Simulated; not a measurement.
TiPbO$_{3}$ (cubic perovskite) was relaxed and computed twice (plane waves, PAW), once with LDA and once with r²SCAN.

```json
[
 {"": "cell", "run 1": "a = 3.9356 Å, b = 3.9356 Å, c = 3.9356 Å, α = 90.00°, β = 90.00°, γ = 90.00°", "run 2": "a = 3.8846 Å, b = 3.8846 Å, c = 3.8846 Å, α = 90.00°, β = 90.00°, γ = 90.00°"},
 {"": "gap (eV)", "run 1": "1.93", "run 2": "1.52"},
 {"": "ΔH_f (eV/atom)", "run 1": "-2.48", "run 2": "-2.43"},
 {"": "B₀ by P(V) fit (GPa)", "run 1": "193", "run 2": "206"},
 {"": "K_Hill (GPa)", "run 1": "193", "run 2": "206"},
 {"": "G_Hill (GPa)", "run 1": "103", "run 2": "105"},
 {"": "ε∞", "run 1": "7.58", "run 2": "8.58"},
 {"": "highest Γ mode, no LO–TO term (cm⁻¹)", "run 1": "485", "run 2": "505"},
 {"": "Θ_D (K)", "run 1": "509", "run 2": "512"}
]
```

**Question.** Which run used which functional?

**Answer.** Run 1 is r²SCAN, run 2 is LDA.

Not the usual ambient phase: TiPbO3, cubic perovskite. Unstable at this level: TiPbO3, cubic perovskite with r²SCAN; TiPbO3, cubic perovskite with LDA. All cells were relaxed under the symmetry of their starts (and spin orders); stability against distortions was not tested throughout. Rows with no word on spin ran without spin polarisation. Spin–orbit coupling is left out wherever it is not named.

Potentials: the earlier of the program's two PAW sets. The files were generated under PBE; for other functionals the program regenerates the frozen cores, and for LDA and PBEsol the local potential too.

The program is a plane-wave DFT code.

Formation energies count from the lowest solids of the elements computed at the same level, not from gases.
